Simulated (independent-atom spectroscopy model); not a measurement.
**X-ray reflectivity of C / SiO₂**

Calculated: specular X-ray reflectivity by Parratt recursion with Névot-Croce roughness and Henke factors; no beam divergence or background; θ is the grazing angle of incidence, not 2θ. Photon energy 8047.8 eV; layers from the top.

```csv
layer,density (g/cm³),thickness (nm),roughness of its top (nm)
C,2,15.9,0.41
SiO₂,2.2,substrate,0.47
```

```csv
θ (°),log₁₀ R
0.1,0.00
0.15,0.00
0.2,-0.01
0.25,-1.35
0.3,-1.59
0.35,-1.86
0.4,-2.23
0.45,-2.59
0.5,-2.78
0.55,-2.85
0.6,-2.97
0.65,-3.19
0.7,-3.44
0.75,-3.59
0.8,-3.61
0.85,-3.66
0.9,-3.80
0.95,-4.01
1,-4.18
1.05,-4.21
1.1,-4.22
1.15,-4.29
1.2,-4.46
1.25,-4.64
1.3,-4.72
1.35,-4.71
1.4,-4.73
1.45,-4.85
1.5,-5.02
1.55,-5.15
1.6,-5.16
1.65,-5.16
1.7,-5.22
1.75,-5.36
1.8,-5.52
1.85,-5.58
1.9,-5.57
1.95,-5.59
2,-5.69
2.05,-5.85
```

The reflectivity stays below one half from 0.25° on. Away from its ends the grid shows no minima deeper than 0.02 in log₁₀ R, and log₁₀ R is -5.8 at 2.05°.
